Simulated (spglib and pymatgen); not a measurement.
Film: RbAlF4, P4/mmm (No. 123), a = b = 3.6466 Å, c = 6.2733 Å, α = β = γ = 90.00°.

Substrate: Pt, Fm-3m (No. 225), a = b = c = 3.9432 Å, α = β = γ = 90.00°; face (111).

Q: Find a small coincidence cell for low-index faces of RbAlF4 on Pt (111), and its misfit.

A: One answer among several that fit: lattice matching after Zur and McGill, cells up to 250 Å², about 3 % in length and 1 % in angle, strain as put on the film; geometry alone, chemistry at the interface ignored.

```json
[
 {"film face": "(001)", "film meshes": "12", "substrate meshes": "24", "area (Å²)": "161.6", "side 1 (Å)": "11.15", "side 2 (Å)": "14.49", "angle (°)": "90.0", "strain 1 (%)": "+1.9", "strain 2 (%)": "-0.7"},
 {"film face": "(100)", "film meshes": "2", "substrate meshes": "7", "area (Å²)": "47.1", "side 1 (Å)": "7.38", "side 2 (Å)": "7.38", "angle (°)": "60.0", "strain 1 (%)": "+1.7", "strain 2 (%)": "+1.7"},
 {"film face": "(110)", "film meshes": "none", "substrate meshes": "–", "area (Å²)": "–", "side 1 (Å)": "–", "side 2 (Å)": "–", "angle (°)": "–", "strain 1 (%)": "–", "strain 2 (%)": "–"},
 {"film face": "(101)", "film meshes": "6", "substrate meshes": "24", "area (Å²)": "161.6", "side 1 (Å)": "11.15", "side 2 (Å)": "14.49", "angle (°)": "90.0", "strain 1 (%)": "+1.9", "strain 2 (%)": "-0.2"}
]
```

Pt: Structure: Materials Project mp-126, relaxed with DFT.

Structure: Materials Project mp-5479, relaxed with DFT. (spglib and pymatgen; tolerance 0.01 Å.)
